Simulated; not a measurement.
MgSe:
```yaml
crystal:
  lattice:
    - [4.25695, 0.00000, 0.00000]
    - [-2.12848, 3.68663, 0.00000]
    - [0.00000, 0.00000, 6.86489]
  atoms:
    - { symbol: Mg, position: [0.66667, 0.33333, 0.49805] }
    - { symbol: Mg, position: [0.33333, 0.66667, 0.99805] }
    - { symbol: Se, position: [0.66667, 0.33333, 0.87695] }
    - { symbol: Se, position: [0.33333, 0.66667, 0.37695] }
```

Relaxed with PBE. Special points in fractions of this cell's reciprocal vectors: Γ (0.000, 0.000, 0.000); M (0.500, 0.000, 0.000); K (0.333, 0.333, 0.000); A (0.000, 0.000, 0.500); L (0.500, 0.000, 0.500); H (0.333, 0.333, 0.500).

Problem. List the band energies nearest the valence-band maximum at these points for PBE (plane waves, PAW).

Solution. In eV from the valence-band maximum; about four levels below and three above (degenerate sets whole), none deeper than 8.9 eV; points with the same levels are listed once.

```json
[
 {"k": "Γ", "below": "-0.50 -0.50 -0.07 -0.07 0.00", "above": "2.56 3.85 6.75 6.75"},
 {"k": "M", "below": "-1.86 -1.18 -0.92 -0.43", "above": "4.17 4.64 5.12"},
 {"k": "K", "below": "-2.34 -1.33 -1.33 -1.31", "above": "4.42 6.71 6.71"},
 {"k": "A", "below": "-0.29 -0.29 -0.29 -0.29", "above": "4.08 4.08 6.89 6.89"},
 {"k": "L", "below": "-0.84 -0.84 -0.82 -0.82", "above": "4.04 4.04 5.55 5.55"},
 {"k": "H", "below": "-1.90 -1.90 -0.54 -0.54", "above": "4.98 4.98 5.97 5.97"}
]
```

Space group P6_3mc (wurtzite). The first step of the workflow began from a Materials Project structure, measured or hypothetical; the Crystallography Open Database copy checked does not list it. COD files the formula under space group No. 225, so this cell is another polymorph or a model. Its standing as an ambient phase is unchecked. Symmetry was held in the PBE relaxation; its stability against distortions is not shown here. Spin–orbit coupling is left out wherever it is not named.

Potentials: the later of the program's two PAW sets.
